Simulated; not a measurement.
ZrGeS:
```cif
data_Ge2S2Zr2
_chemical_formula_sum 'Zr2 S2 Ge2'
_space_group_name_H-M_alt 'P 1'
_space_group_IT_number 1
_cell_length_a 3.65065
_cell_length_b 3.65065
_cell_length_c 8.07892
_cell_angle_alpha 90.000
_cell_angle_beta 90.000
_cell_angle_gamma 90.000
loop_
_space_group_symop_operation_xyz
  'x, y, z'
loop_
_atom_site_label
_atom_site_type_symbol
_atom_site_fract_x
_atom_site_fract_y
_atom_site_fract_z
_atom_site_occupancy
Zr1 Zr 0.00000 0.50000 0.27608 1
Zr2 Zr 0.50000 0.00000 0.72392 1
S1 S 0.00000 0.50000 0.62106 1
S2 S 0.50000 0.00000 0.37894 1
Ge1 Ge 0.00000 0.00000 0.00000 1
Ge2 Ge 0.50000 0.50000 0.00000 1
```

Relaxed with PBE.

**Question.** Which orbitals make up the states near the Fermi level in PBE (plane waves, PAW)?

**Answer.** Within 0.5 eV of the Fermi level: Zr 4d 68 %, Ge 4p 14 %, S 3p 7 %, Ge 4s 5 %. Projections are on Löwdin-orthogonalised atomic valence shells; empty p or d shells of many metals are not among them.

**Question.** Tabulate the density of states.

**Answer.** States/eV per cell of 6 atoms, in 0.25 eV bins, energy from the Fermi level.

| E (eV) | total | Zr 4d | S 3p | Ge 4p |
|---|---|---|---|---|
| -7.85 | 0.59 | 0.08 | 0.01 | 0.15 |
| -7.60 | 0.48 | 0.06 | 0.01 | 0.14 |
| -7.35 | 0.43 | 0.06 | 0.01 | 0.13 |
| -7.10 | 0.36 | 0.05 | 0.01 | 0.11 |
| -6.85 | 0.33 | 0.05 | 0.01 | 0.10 |
| -6.60 | 0.97 | 0.16 | 0.40 | 0.17 |
| -6.35 | 3.62 | 0.63 | 2.18 | 0.33 |
| -6.10 | 5.65 | 0.98 | 3.62 | 0.41 |
| -5.85 | 3.18 | 0.51 | 1.76 | 0.47 |
| -5.60 | 1.85 | 0.28 | 0.94 | 0.36 |
| -5.35 | 2.72 | 0.47 | 1.48 | 0.45 |
| -5.10 | 2.16 | 0.35 | 1.00 | 0.52 |
| -4.85 | 3.13 | 0.55 | 1.61 | 0.59 |
| -4.60 | 4.25 | 0.94 | 2.43 | 0.49 |
| -4.35 | 5.32 | 1.33 | 3.37 | 0.32 |
| -4.10 | 4.52 | 0.84 | 2.85 | 0.56 |
| -3.85 | 7.12 | 1.32 | 4.53 | 0.93 |
| -3.60 | 4.83 | 1.05 | 2.64 | 0.92 |
| -3.35 | 3.05 | 0.71 | 1.41 | 0.77 |
| -3.10 | 2.31 | 0.53 | 0.90 | 0.73 |
| -2.85 | 1.98 | 0.47 | 0.58 | 0.80 |
| -2.60 | 2.49 | 0.75 | 0.55 | 1.03 |
| -2.35 | 4.33 | 1.58 | 0.67 | 1.86 |
| -2.10 | 4.30 | 1.65 | 0.71 | 1.74 |
| -1.85 | 4.21 | 1.66 | 0.78 | 1.58 |
| -1.60 | 3.15 | 1.31 | 0.64 | 1.06 |
| -1.35 | 2.16 | 0.82 | 0.50 | 0.72 |
| -1.10 | 0.86 | 0.36 | 0.11 | 0.32 |
| -0.85 | 0.82 | 0.39 | 0.08 | 0.28 |
| -0.60 | 0.85 | 0.46 | 0.08 | 0.24 |
| -0.35 | 1.23 | 0.73 | 0.11 | 0.29 |
| -0.10 | 0.82 | 0.50 | 0.06 | 0.16 |
| 0.15 | 1.43 | 1.02 | 0.09 | 0.15 |
| 0.40 | 2.16 | 1.59 | 0.14 | 0.19 |
| 0.65 | 2.87 | 2.18 | 0.21 | 0.17 |
| 0.90 | 3.56 | 2.56 | 0.34 | 0.23 |
| 1.15 | 4.83 | 3.50 | 0.33 | 0.35 |
| 1.40 | 5.55 | 3.87 | 0.27 | 0.45 |
| 1.65 | 6.60 | 4.45 | 0.35 | 0.66 |
| 1.90 | 7.09 | 4.91 | 0.41 | 0.66 |
| 2.15 | 8.09 | 5.49 | 0.57 | 0.76 |
| 2.40 | 4.99 | 3.48 | 0.45 | 0.40 |
| 2.65 | 4.62 | 3.14 | 0.54 | 0.44 |
| 2.90 | 3.69 | 2.28 | 0.64 | 0.35 |
| 3.15 | 5.08 | 3.07 | 0.86 | 0.59 |
| 3.40 | 4.00 | 2.28 | 0.71 | 0.58 |
| 3.65 | 4.34 | 2.19 | 0.80 | 0.79 |
| 3.90 | 2.28 | 1.09 | 0.42 | 0.45 |

Space group P4/nmm. The workflow started from an entry of the Crystallography Open Database (COD). Whether it is the stable phase at ambient conditions was not checked. Symmetry was held in the PBE relaxation; whether a distortion lowers the energy is not shown. The run is not spin-polarised. Scalar-relativistic: spin–orbit coupling is off unless named, which matters more the heavier the elements.

Potentials: the later of the program's two PAW sets.
